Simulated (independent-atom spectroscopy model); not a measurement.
**Ion backscattering of ErGe₂Pt**

Material: ErGe₂Pt, density 11.245 g/cm³ (from a cell in the Crystallography Open Database). Simulated ion backscattering from a thin film (Rutherford cross sections with L'Ecuyer screening, mean atomic weights, no energy loss or resonances); ideal resolution, and atoms about as light as the ion give no peak.

Input settings:

```yaml
task: "rbs"
elements: ["Er", "Ge", "Pt"]
counts: [1, 2, 1]
density: 11.245   # g/cm^3
ion: "He"
ion_energy: 2.3   # MeV
scattering_angle: 165   # deg
```

Conditions: 2.3 MeV ⁴He ions, scattering angle 165°.

```
energy (keV)  assignment  relative intensity  kinematic factor  cross section (b/sr)
        1852          Ge                33.8            0.8050                  1.03
        2093          Er                76.2            0.9102                  4.63
        2122          Pt               100.0            0.9225                  6.08
```

Question: How do the shares of the listed intensity compare with the atomic fractions?

Answer: Pt: 47.6 % of the intensity, 25.0 % of the atoms; Er: 36.3 % of the intensity, 25.0 % of the atoms; Ge: 16.1 % of the intensity, 50.0 % of the atoms. The Rutherford cross section grows roughly as Z².
